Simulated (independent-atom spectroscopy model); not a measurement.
Simulated ion backscattering from a thin film (Rutherford cross sections with L'Ecuyer screening, mean atomic weights, no energy loss or resonances); ideal resolution, and atoms about as light as the ion give no peak. Conditions: 1 MeV ⁴He ions, scattering angle 170°.

Question: Which composition gives this spectrum?

```
energy (keV)  relative intensity
         763                30.2
         878               100.0
```

In this model the signal per atom, relative to the largest, is 0.302 for the peak at 763, 1.00 for the peak at 878.

A. NiSb₃
B. Ni₅Sb₂
C. NiSb₂
D. NiSb

Answer: D. Assignments: 763 Ni, 878 Sb. Intensity over signal per atom gives Ni 30.2/0.302 ≈ 100, Sb 100.0/1.00 ≈ 100, in the ratio 1 : 1.
